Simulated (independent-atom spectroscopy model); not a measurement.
**Angle-resolved photoemission from 5.7 nm BaTiO₃ on Si**

Calculated: angle-resolved photoelectron peak ratio of a uniform film on a substrate, with effective attenuation lengths from TPP-2M inelastic mean free paths (nominal band gaps) corrected for elastic scattering by the single-scattering albedo, Dirac-Hartree-Slater cross sections, magic-angle geometry in the dipole approximation. Angles are from the surface normal. Film BaTiO₃ (5.68 g/cm³) on Si (2.33 g/cm³), photon energy 1486.7 eV, peaks Ba 3d5/2 (film) and Si 2s (substrate).

Attenuation lengths: 1.21 nm for the film peak in the film, 2.06 nm for the substrate peak in the film and 2.75 nm in the substrate.

The ratio is R = R∞·[1 − exp(−d/(L_f cos θ))]/exp(−d/(L_s cos θ)), with L_f and L_s the first two lengths and R∞ = 3.431 the ratio of the bulk signals, which holds the third.

```
emission angle (°)  film/substrate ratio
                 0                  54.1
                10                  56.5
                20                  64.8
                30                  83.4
                40                   127
                45                   172
                50                   254
```
